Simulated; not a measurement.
Data:

La₂SeO₂:
```xyz
5
Lattice="4.1007 0.0000 0.0000 -2.0504 3.5514 0.0000 0.0000 0.0000 7.1866" Properties=species:S:1:pos:R:3 pbc="T T T"
La     2.0504     1.1838     5.1136
La     0.0000     2.3676     2.0730
Se     0.0000     0.0000     0.0000
O      2.0504     1.1838     2.7025
O      0.0000     2.3676     4.4840
```

This is the PBE-relaxed structure.

All from plane-wave PAW PBE, unless another level is named. Estimate the smallest direct gap on the standard path.

2.52 eV.

Predict the band gap.

2.41 eV (indirect).

Next, the conduction-band minimum?

at Γ.

Space group P-3m1. The workflow started from a Materials Project entry (that database holds measured and hypothetical structures alike); the Crystallography Open Database files this formula in space group No. 164, but the cells were not matched. Whether it is the stable phase at ambient conditions was not checked. The PBE relaxation kept the symmetry of its start; whether a distortion lowers the energy is not shown. Scalar-relativistic: spin–orbit coupling is off unless named, which matters more the heavier the elements.

Potentials: the later of the program's two PAW sets.
